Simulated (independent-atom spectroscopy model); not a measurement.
## X-ray reflectivity of Ga₂O₃ / CoSi₂ / Sc / ZrN / Si

Model calculation of the specular X-ray reflectivity by Parratt recursion with Névot-Croce roughness and Henke factors; no beam divergence or background; θ is the grazing angle of incidence, not 2θ. Photon energy 6930.3 eV; layers from the top.

| layer | density (g/cm³) | thickness (nm) | roughness of its top (nm) |
| --- | --- | --- | --- |
| Ga₂O₃ | 5.2 | 7.16 | 0.78 |
| CoSi₂ | 4.94 | 8.75 | 0.26 |
| Sc | 2.59 | 30.4 | 0.58 |
| ZrN | 6.51 | 51.2 | 0.94 |
| Si | 2.33 | substrate | 0.22 |

```tsv
θ (°)	log₁₀ R
0.06	0.00
0.07	0.00
0.08	-0.01
0.09	-0.01
0.1	-0.01
0.11	-0.01
0.12	-0.01
0.13	-0.01
0.14	-0.01
0.15	-0.01
0.16	-0.01
0.17	-0.01
0.18	-0.01
0.19	-0.01
0.2	-0.02
0.21	-0.02
0.22	-0.02
0.23	-0.02
0.24	-0.02
0.25	-0.02
0.26	-0.03
0.27	-0.03
0.28	-0.04
0.29	-0.06
0.3	-0.06
0.31	-0.05
0.32	-0.06
0.33	-0.08
0.34	-0.15
0.35	-0.34
0.36	-0.25
0.37	-0.16
0.38	-0.15
0.39	-0.20
0.4	-0.33
0.41	-0.77
0.42	-1.49
0.43	-1.14
0.44	-0.85
0.45	-0.94
```

The reflectivity stays below one half from 0.4° on. Away from its ends the grid shows 2 minima deeper than 0.02 in log₁₀ R, and log₁₀ R is -0.9 at 0.45°.
